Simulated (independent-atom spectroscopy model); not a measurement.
LuMgCrS₄: electron backscattering and penetration

Material: LuMgCrS₄, density 4.224 g/cm³ (from a DFT-relaxed cell). Monte Carlo simulation with 6000 electron tracks, free-atom Dirac elastic cross sections and the Joy-Luo stopping power; no straggling, secondaries or channelling.

Beam tilt 30° from the normal.

```
beam (keV)  backscatter coefficient  mean exit energy / beam energy  depth holding 99 % of tracks (nm)  median deposition depth (nm)  radius holding 90 % of exits (nm)
         2                     0.34                            0.69                                 61                            17                                 33
         3                     0.33                            0.70                                110                            31                                 56
         7                     0.36                            0.72                                390                           120                                210
```

Run: 0.31 s of CPU time on 1 thread of Intel(R) Xeon(R) Processor @ 2.60GHz (shared host), peak memory 0.87 GiB.
